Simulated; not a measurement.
GeTe (alpha-GeTe type, space group R3m)

```yaml
crystal:
  lattice:
    - [2.11331, 1.22012, 3.63992]
    - [-2.11331, 1.22012, 3.63992]
    - [0.00000, -2.44024, 3.63992]
  atoms:
    - { symbol: Ge, position: [0.23423, 0.23423, 0.23423] }
    - { symbol: Te, position: [0.76577, 0.76577, 0.76577] }
```

In this cell atom 1 (Ge, nearest neighbour Te at 2.852 Å; its periodic images, 4.2 Å or more away, move with it) is moved by s along Cartesian [110], unit vector (0.707, 0.707, 0.000); all other atoms and the cell stay fixed.

Method: PBE (plane waves to 420 eV, PAW, scalar-relativistic). k mesh 8×8×8 (Γ-centred), Fermi-Dirac smearing 0.05 eV. E stands for the smeared free energy. GeTe was relaxed with its symmetry unable to fall. Spin-orbit coupling is left out, though Te is heavy. The zero of ΔE is the undisplaced structure.

```json
[
 {"s (Å)": "-0.290", "ΔE (meV/cell)": "withheld"},
 {"s (Å)": "-0.232", "ΔE (meV/cell)": "37.4"},
 {"s (Å)": "-0.174", "ΔE (meV/cell)": "20.3"},
 {"s (Å)": "-0.116", "ΔE (meV/cell)": "8.9"},
 {"s (Å)": "-0.058", "ΔE (meV/cell)": "2.2"},
 {"s (Å)": "0.000", "ΔE (meV/cell)": "0.0"},
 {"s (Å)": "0.058", "ΔE (meV/cell)": "2.4"},
 {"s (Å)": "0.116", "ΔE (meV/cell)": "10.4"},
 {"s (Å)": "0.174", "ΔE (meV/cell)": "25.2"},
 {"s (Å)": "0.232", "ΔE (meV/cell)": "48.8"},
 {"s (Å)": "0.290", "ΔE (meV/cell)": "83.4"}
]
```

Question: Fit a polynomial form (powers 2, 3, 4) to the given rows and predict ΔE at s = -0.290.

Answer: Least squares on the 10 given rows: ΔE = (692.2)·s² + (455.5)·s³ + (1995)·s⁴, in meV/cell with s in Å; root-mean-square residual 0.05 meV/cell. At -0.290 the fit gives 61.2 meV/cell; the calculation gives 61.5 meV/cell, so the extrapolation is off by -0.3 (-0.5 %). The quadratic term alone would give 58.2 meV/cell.

(For displaced atoms, the force is minus the slope of the energy, and its curvature is a force constant, which sets phonon frequencies.)
